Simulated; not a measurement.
Here is the system:

LiF:
```cif
data_FLi
_chemical_formula_sum 'Li1 F1'
_space_group_name_H-M_alt 'P 1'
_space_group_IT_number 1
_cell_length_a 3.03251
_cell_length_b 3.03251
_cell_length_c 3.03251
_cell_angle_alpha 60.000
_cell_angle_beta 60.000
_cell_angle_gamma 60.000
loop_
_space_group_symop_operation_xyz
  'x, y, z'
loop_
_atom_site_label
_atom_site_type_symbol
_atom_site_fract_x
_atom_site_fract_y
_atom_site_fract_z
_atom_site_occupancy
Li1 Li 0.00000 0.00000 0.00000 1
F1 F 0.25000 0.25000 0.25000 1
```

This is the r²SCAN-relaxed structure.

Task: All from r²SCAN (plane waves, PAW), unless another level is named. Give the Bader charges.

Result: Li +0.91, F -0.91 e.

Space group F-43m (zinc blende). The start of the workflow was typed in or built on a structure type; neither database checked (COD, Materials Project) lists it. It is not the phase usual at ambient conditions (space group No. 225). The r²SCAN relaxation kept the symmetry of its start; its stability against distortions is not shown here.

Potentials: the earlier of the program's two PAW sets. The files were generated under PBE; for other functionals the program regenerates the frozen cores, and for LDA and PBEsol the local potential too.
